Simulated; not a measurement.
## Understanding RaF₂ (fluorite structure) from first principles

**What was measured.** A cell as deposited of cubic RaF2 (space group Fm-3m), temperature not stated, from the Crystallography Open Database (1963), has a = 6.368 Å and 21.52 Å³/atom.

Computed with an electronic-structure code (plane waves, PAW, 600 eV cutoff): PBEsol, scalar-relativistic, no spin polarisation, 8×8×8 k-mesh, Gaussian smearing of 0.05 eV; PAW files: the program's generated set soft_2.

The start was a prototype's sites filled with these elements; the Crystallography Open Database holds the compound in this structure.

The relaxed structure (symmetry read at 0.01 Å). Symmetry: Fm-3m, No. 225, cubic system. The conventional cell has a = 6.330 Å, b = 6.330 Å, c = 6.330 Å, α = 90.00°, β = 90.00°, γ = 90.00°. Around Ra (site symmetry m-3m) lie 8 F at 2.74 Å. F (site symmetry -43m) is surrounded by 4 Ra at 2.74 Å. (Neighbours are counted to 15 % beyond the shortest distance.)

Results at this level of theory:

```
Volume                                                : 21.13 Å³/atom
Band gap                                              : 6.00 eV
Smallest direct gap                                   : 6.19 eV
Formation energy from the elements (0 K, uncorrected) : -3.78 eV/atom
Shear modulus (Hill)                                  : 23 GPa
Young's modulus                                       : 60 GPa
Poisson's ratio                                       : 0.32
Elastically stable                                    : yes
```

Q: Should it be a metal or an insulator?

A: Formal charges Ra²⁺, F⁻ balance and leave closed shells on every ion, so a band insulator is expected, and the gap is 6.00 eV.

It is indirect: 6.00 eV, against 6.19 eV for the smallest direct gap. Within 0.6 eV of the edges the projected states are 94 % F 2p at the top of the valence band and 83 % Ra 7s at the bottom of the conduction band. Crossing the gap moves an electron from the anion's filled p shell to the metal's empty orbitals, as in ionic insulators.

Q: What fixes the bond lengths?

A: Shannon's ionic radii give a check on the bond lengths: Ra²⁺ with 8 neighbours 1.48 Å + F⁻ 1.31 Å = 2.79 Å against a computed mean of 2.74 Å. Sums and bonds agree within 3 %, so ion sizes set the bond lengths.

Q: Which Debye temperature follows from the elastic moduli?

A: K = 56 GPa and G = 23 GPa (Hill). With a density of 6.914 g/cm³ (mean mass 88.0 u, 21.13 Å³/atom), K = 56.5 and G = 22.67 GPa from the unrounded constants, v_l = √((K + 4G/3)/ρ) = 3540 m/s and v_t = √(G/ρ) = 1810 m/s. The mean [(1/v_l³ + 2/v_t³)/3]^(−1/3) is 2030 m/s, and θ_D = (ħ/k_B)(6π²/V)^(1/3) v_m ≈ 220 K, with V the volume an atom.

**Against experiment.** PBEsol gives 6.330 Å and 21.13 Å³/atom, −1.8 % in volume (−0.6 % in length) from the database's cell. PBEsol was built to cure PBE's overestimate of volumes, and the static lattice lacks thermal expansion. Spin–orbit coupling, left out, also moves the volume of such heavy elements' compounds.

Kohn–Sham gaps of semilocal functionals lie under measured ones, often by a third or more. These numbers lack spin–orbit coupling.

Wall time of the runs with 3 atoms in the input: PBEsol single point, 3.5 s; PBEsol elastic-constant run, 22 s. They ran on 4 threads (processor not recorded). Each time covers all that its run computed. The program was a development build.
